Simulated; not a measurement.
BN:
```xyz
4
Lattice="2.5232 0.0000 0.0000 -1.2616 2.1852 0.0000 0.0000 0.0000 4.1752" Properties=species:S:1:pos:R:3 pbc="T T T"
B      1.2616     0.7284     4.1739
B      0.0000     1.4568     2.0863
N      1.2616     0.7284     2.6108
N      0.0000     1.4568     0.5232
```

Cartesian axes are those of the cell as given.

### Question
Give the high-frequency dielectric tensor and the Born effective charge tensors of the independent atoms from DFPT, DFT-LDA with PAW potentials.

### Answer

ε∞:
```
4.53  0.00  0.00
0.00  4.53  0.00
0.00  0.00  4.68
```
Z* of atom 1 (B), rows: field, columns: displacement, in e:
```
1.81  0.00  0.00
0.00  1.81  0.00
0.00  0.00  1.91
```
Z* of atom 3 (N), rows: field, columns: displacement, in e:
```
-1.81   0.00   0.00
 0.00  -1.81   0.00
 0.00   0.00  -1.91
```

Space group P6_3mc (wurtzite). The cell was relaxed with LDA under the symmetry of its start; phonons on a q-mesh show no instability.

Potentials: the later of the program's two PAW sets.
